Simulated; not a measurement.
Input, command and steps of a relaxation.

```yaml
crystal:
  lattice:
    - [-1.9788935065, 1.9788935065, 4.8447551234]
    - [1.9788935065, -1.9788935065, 4.8447551234]
    - [1.9788935065, 1.9788935065, -4.8447551234]
  atoms:
    - { symbol: "Y", position: [0.0, 0.0, 0.0] }
    - { symbol: P, position: [0.3900080452, 0.3900080452, 0.0] }
    - { symbol: P, position: [0.6099919548, 0.6099919548, 0.0] }
    - { symbol: Pd, position: [0.75, 0.25, 0.5] }
    - { symbol: Pd, position: [0.25, 0.75, 0.5] }
basis:
  ecutwfc: 420
kpoints:
  mp_grid: { grid: [12, 12, 12] }
hamiltonian:
  xc: pbe
scf:
  occupations: { method: gaussian, width: 0.1 }
output:
  forces: true
  stress: true
  eigenvalues: true
relax:
  adjacent_minimum: "off"
  f_tol: 0.01
  max_steps: 30
  cell: { stress_tol: 0.1, fix: [volume] }
```

```bash
dft run input.yaml --threads 2 --pin off --max-ram 5120MiB --backend cpu --events-out ev --progress --plain --runs-dir out
```

Method: DFT PBE, scalar-relativistic, plane waves, PAW.

The volume is held at 0.91 times that of the relaxed cell.

Of 4 frames 3 are shown, positions in Å and forces in eV/Å; the SCF threshold varies from step to step. Steps run on the plane waves of an earlier cell, with a Pulay correction in the pressure. The basis is chosen afresh for the last frame, the zero of the energies, and at times for earlier ones too; energy and pressure step there, also at an unchanged geometry.

```xyz
5
Lattice="-1.9789 1.9789 4.8448 1.9789 -1.9789 4.8448 1.9789 1.9789 -4.8448" Properties=species:S:1:pos:R:3:forces:R:3 pbc="T T T" step=1 free_energy_over_end_meV_per_atom=0.20 pressure_GPa=15.72
Y     0.0000    0.0000    0.0000    0.0000    0.0000    0.0000
P     0.0000    0.0000    3.7790    0.0000    0.0000    0.1014
P     0.0000    0.0000    5.9105    0.0000    0.0000   -0.1014
Pd    0.0000    1.9789    2.4224    0.0000    0.0000    0.0000
Pd    1.9789    0.0000    2.4224    0.0000    0.0000    0.0000
5
Lattice="-1.9759 1.9759 4.8596 1.9759 -1.9759 4.8596 1.9759 1.9759 -4.8596" Properties=species:S:1:pos:R:3:forces:R:3 pbc="T T T" step=2 free_energy_over_end_meV_per_atom=0.02 pressure_GPa=15.63
Y     0.0000    0.0000    0.0000    0.0000    0.0000    0.0000
P     0.0000    0.0000    3.7946    0.0000    0.0000    0.0427
P     0.0000    0.0000    5.9246    0.0000    0.0000   -0.0427
Pd    0.0000    1.9759    2.4298    0.0000    0.0000    0.0000
Pd    1.9759    0.0000    2.4298    0.0000    0.0000    0.0000
5
Lattice="-1.9748 1.9748 4.8651 1.9748 -1.9748 4.8651 1.9748 1.9748 -4.8651" Properties=species:S:1:pos:R:3:forces:R:3 pbc="T T T" step=4 free_energy_over_end_meV_per_atom=0.00 pressure_GPa=15.59
Y     0.0000    0.0000    0.0000    0.0000    0.0000    0.0000
P     0.0000    0.0000    3.8009    0.0000    0.0000    0.0015
P     0.0000    0.0000    5.9292    0.0000    0.0000   -0.0015
Pd    0.0000    1.9748    2.4325    0.0000    0.0000    0.0000
Pd    1.9748    0.0000    2.4325    0.0000    0.0000    0.0000
```

The run took 42 s on 2 threads of Arm Neoverse V2, on a shared host, peak memory 0.62 GiB.